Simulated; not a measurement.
This CaBi3 structure is the end of a relaxation. The cell was found from a structure generator's guess, not taken from experiment.

Method: DFT PBE, scalar-relativistic, plane waves, PAW. Cutoff 420 eV, Γ-centred mesh, Gaussian smearing, no spin polarisation.

```yaml
crystal:
  lattice:
    - [0.00000, 3.38547, 5.91693]
    - [3.30282, 0.00000, 5.91693]
    - [3.30282, 3.38547, 0.00000]
  atoms:
    - { symbol: Ca, position: [0.00000, 0.00000, 0.00000] }
    - { symbol: Bi, position: [0.50000, 0.50000, 0.50000] }
    - { symbol: Bi, position: [0.00000, 0.50000, 0.50000] }
    - { symbol: Bi, position: [0.50000, 0.00000, 0.00000] }
```

Energies over the elements count from the elements' standard structures at the same level, with no fitted energy shifts.

Task: What space group does it have?

Result: Fmmm (No. 69). Conventional cell: a = 6.606 Å, b = 6.771 Å, c = 11.834 Å. Around Ca lie 8 Bi at 3.30–3.41 Å; Bi on a site of symmetry mmm is surrounded by 4 Ca at 3.30–3.39 Å and 4 Bi at 3.41 Å; Bi on a site of symmetry 2/m has 6 Bi at 3.30–3.41 Å and 2 Ca at 3.41 Å.

Task: How far does it lie from the elements in energy?

Result: −0.36 eV/atom. A negative formation energy is needed for stability but isn't enough: competing phases decide.

Task: Is it a metal?

Result: Yes, bands cross the Fermi level on the 10×10×10 mesh.

The last run used a 10×10×10 mesh for its 4-atom cell and Gaussian smearing of 0.10 eV. These runs have no spin–orbit coupling, which can matter for Bi. Symmetry constrained the relaxation, so the result can be a saddle point.

Wall times with 4 atoms in the input, where recorded: PBE single point, 5.2 s; PBE cell relaxation, 91 s. They ran on one thread of Arm Neoverse V1. Launch command: `dft run input.yaml --threads 1 --pin off --max-ram 3072MiB --backend cpu --events-out ev --progress --plain --runs-dir out`. Each time covers all that its run computed. The hosts were shared, and the program was a development build.
